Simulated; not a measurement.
**Question.** Write an input for a single-point calculation of AcOsSi with PBEsol (scalar-relativistic), a cutoff of 600 eV (density cutoff 5 times that), a Γ-centred 6×6×4 mesh and Gaussian smearing of 0.05 eV, without spin polarisation. Forces, stress and eigenvalues are wanted. The structure:
```
Ac Os Si
1.0
     4.5274331541    0.0000000000    0.0000000000
    -2.2637165771    3.9208721254    0.0000000000
     0.0000000000    0.0000000000    4.8758508324
Ac Os Si
1 1 1
Direct
  0.0000000000 0.0000000000 0.0000000000
  0.6666666667 0.3333333333 0.5000000000
  0.3333333333 0.6666666667 0.5000000000
```

**Answer.** 
```yaml
crystal:
  lattice:
    - [4.5274331541, 0.0, 0.0]
    - [-2.2637165771, 3.9208721254, 0.0]
    - [0.0, 0.0, 4.8758508324]
  atoms:
    - { symbol: Ac, position: [0.0, 0.0, 0.0] }
    - { symbol: Os, position: [0.6666666667, 0.3333333333, 0.5] }
    - { symbol: Si, position: [0.3333333333, 0.6666666667, 0.5] }
basis:
  ecutwfc: 600
  ecutrho_ratio: 5
kpoints:
  mp_grid: { grid: [6, 6, 4] }
hamiltonian:
  xc: pbesol
scf:
  occupations: { method: gaussian, width: 0.05 }
output:
  forces: true
  stress: true
  eigenvalues: true
```

Launched as:
```sh
dft run input.yaml --threads 4 --pin off --max-ram 4096MiB --backend cpu --events-out ev --progress --plain --runs-dir out
```

Run as written, it has 41 valence electrons, 2869 plane waves at Γ, 12 symmetry operations and 21 irreducible k-points; it took 9 SCF iterations in all. It took of the order of 15 core-seconds on a shared host.

The structure was built from a prototype; whether the compound forms in it isn't claimed.
